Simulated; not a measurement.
## Convex hull of La–Sc–F

Computed with DFT PBE, scalar-relativistic, plane waves, PAW. Settings: cutoff 420 eV, Γ-centred meshes spaced at most about 0.3 Å⁻¹, and about 0.25 Å⁻¹ or finer for metals (2π included), Gaussian smearing. Spin is collinear in cells that carry moments; the others ran without spin or lost their moments.

Formation energies are uncorrected and refer to the elements' standard structures at the same level (F₂ as a molecule).

These are static total energies at zero pressure. Weakly bound directions are ill-defined at this level, which has no dispersion term (ScF5 P6/mmm). Kohn–Sham gaps at this level usually fall short of measured ones. In Sc2F R3m, Sc2F3 R32, LaF4 Im-3m an odd number of electrons in the primitive cell allows no gap without spin; a larger cell or a magnetic state could open one. A magnetic state wasn't ruled out in cells without spin, among them Sc2F R3m, Sc2F3 R32, LaF4 Im-3m. The magnetic state reached may not be the lowest.

Database cells and invented structures were relaxed alike (other known phases may be missing); the table has the lowest at each composition.

| phase | lowest structure | reached from | V (Å³/atom) | ΔE_f (eV/atom) | above hull (eV/atom) | gap on mesh (eV) | sum of site moments (μB/atom) |
| --- | --- | --- | --- | --- | --- | --- | --- |
| La2Sc | Fd-3m (No. 227) | LaOs2 type (Fd-3m) | 34.0 | 0.372 | 0.372 | 0.00 | - |
| LaSc | Pm-3m (No. 221) | HfIr type (Pm-3m) | 30.8 | 0.063 | 0.063 | 0.00 | - |
| Sc7F | Fm-3m (No. 225) | SbPt7 type (Fm-3m) | 23.4 | -0.049 | 0.613 | 0.00 | - |
| Sc3F | P4/mmm (No. 123) | Cu3Pd type (P4/mmm) | 21.3 | -0.391 | 0.932 | 0.00 | - |
| Sc2F | R3m (No. 160) | 3R molybdenite type (R3m) | 17.7 | -1.437 | 0.326 | 0.00 | - |
| LaF | P6_3/mmc (No. 194) | BaO type (P6_3/mmc) | 20.2 | -2.379 | 0.380 | 0.00 | - |
| Sc2F3 | R32 (No. 155) | Ni3S2 type (R32) | 13.7 | -2.642 | 0.532 | 0.00 | - |
| LaF2 | R-3m (No. 166) | a relaxed cell, shaken at random and relaxed again | 17.2 | -3.538 | 0.141 | 0.20 | - |
| ScF2 | Cmmm (No. 65) | a relaxed cell, shaken at random and relaxed again | 17.9 | -3.358 | 0.169 | 0.19 | - |
| LaF3 | P-3c1 (No. 165) | a Materials Project cell | 14.1 | -4.139 | 0.000 | 6.09 | - |
| ScF3 | Pm-3m (No. 221) | a measured cell (COD) | 16.8 | -3.968 | 0.000 | 6.15 | - |
| LaF4 | Im-3m (No. 229) | SiF4 type (I-43m), changed on relaxing | 17.6 | -3.129 | 0.182 | 0.00 | - |
| ScF5 | P6/mmm (No. 191) | random cell | 17.7 | -2.256 | 0.389 | 0.00 | 0.33 |
| La3Sc3F | Pm-3m (No. 221) | Ce3GaBr3 type (Pm-3m) | 30.5 | 0.345 | 1.133 | 0.00 | 0.18 |
| LaSc2F | I4/mmm (No. 139) | random cell | 22.3 | -1.174 | 0.206 | 0.00 | - |
| LaSc3F2 | P4mm (No. 99) | a cell proposed by chemical analogy | 21.5 | -1.586 | 0.253 | 0.00 | 0.05 |
| LaScF2 | P4/mmm (No. 123) | random cell | 18.9 | -2.305 | 0.454 | 0.00 | - |

On the hull of the phases computed: LaF3, ScF3. The deepest is LaF3 at -4.139 eV/atom.

LaSc in this cell would release 63 meV/atom by parting into 50.0 % La + 50.0 % Sc (shares of atoms). LaF2 in this cell would release 141 meV/atom by parting into 11.1 % La + 88.9 % LaF3 (shares of atoms). ScF2 in this cell would release 169 meV/atom by parting into 11.1 % Sc + 88.9 % ScF3 (shares of atoms). Some types were kept out of the candidates beforehand, so the set may lack a known form.
